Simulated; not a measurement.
# CsNa: a bulk modulus from differences

It was reached by relaxing an invented guess, and it needn't be the stable form of this composition.

All numbers below come from DFT PBE, scalar-relativistic, plane waves, PAW. The final run on the 2-atom cell used 420 eV, a Γ-centred 12×12×12 mesh, 0.10 eV smearing and no spin polarisation.

```cif
data_structure
_symmetry_space_group_name_H-M 'Pm-3m'
_symmetry_Int_Tables_number 221
_cell_length_a 5.1994
_cell_length_b 5.1994
_cell_length_c 5.1994
_cell_angle_alpha 90.000
_cell_angle_beta 90.000
_cell_angle_gamma 90.000
_cell_volume 140.56
loop_
_atom_site_label
_atom_site_type_symbol
_atom_site_symmetry_multiplicity
_atom_site_Wyckoff_symbol
_atom_site_fract_x
_atom_site_fract_y
_atom_site_fract_z
_atom_site_occupancy
Cs1 Cs 1 a 0.00000 0.00000 0.00000 1
Na1 Na 1 b 0.50000 0.50000 0.50000 1
```

The cell was set to several volumes, with shape and atoms relaxed at each where symmetry leaves them free. Pressure is positive in compression, and energies count from the lowest row. No row has a gap on its mesh.

| row | V (Å³/atom) | P (GPa) | ΔE (meV/atom) |
| --- | --- | --- | --- |
| 1 | 61.847 | 0.54 | 12.9 |
| 2 | 63.955 | 0.38 | 7.0 |
| 3 | 66.064 | ? | ? |
| 4 | 68.172 | 0.12 | 0.7 |
| 5 | 70.281 | 0.01 | 0.0 |
| 6 | 72.389 | -0.09 | 0.6 |
| 7 | 74.497 | -0.17 | 2.3 |
| 8 | 77.309 | -0.26 | 6.2 |

Problem. Find B = −V·ΔP/ΔV from rows 4 and 6 and from rows 1 and 2, and from the two its slope B′ and its value B0 at zero pressure.

Solution. Rows 4 and 6 give −(68.172 + 72.389)/2 × (-0.09 − (0.12))/(72.389 − 68.172) = 3.5 GPa at a mean pressure of 0.01 GPa. Rows 1 and 2 give −(61.847 + 63.955)/2 × (0.38 − (0.54))/(63.955 − 61.847) = 4.8 GPa at a mean pressure of 0.46 GPa. So B′ = (4.8 − 3.5)/(0.46 − (0.01)) = 2.89 and B0 = 3.5 − 2.89 × (0.01) = 3.5 GPa. A third-order Birch–Murnaghan fit to all the energies gives B0 = 3.3 GPa and B′ = 3.5.

Problem. Estimate the pressure and energy of row 3.

Solution. From row 5, V0 = 70.281 × (1 + (0.01)/3.5) = 70.482 Å³/atom. Murnaghan's form P = (B0/B′)·[(V0/V)^B′ − 1] gives (3.5/2.89) × [(70.482/66.064)^2.89 − 1] = 0.25 GPa; the computed pressure is 0.24 GPa, so the estimate is off by +0.01 GPa. The work of compression from row 4, with the mean of the two pressures, gives ΔE = 0.7 + (0.25 + 0.12)/2 × (68.172 − 66.064)/160.2 × 1000 = 3.1 meV/atom (1 eV/Å³ = 160.2 GPa); the computed value is 3.0 meV/atom.

All volumes keep the k mesh of the relaxed cell. A structure relaxed within its symmetry needn't be a true minimum.

Wall time of the runs with 2 atoms in the input, where recorded: PBE fixed-volume relaxation (7 runs), 10 to 12 s each; PBE cell relaxation, 22 s. They ran on one thread of AMD EPYC 9R45 (Zen 5). Launch command: `dft run input.yaml --threads 1 --pin off --max-ram 2560MiB --backend cpu --events-out ev --progress --plain --runs-dir out`. This isn't a like-for-like benchmark. The hosts were shared with other jobs. The program was a development build.
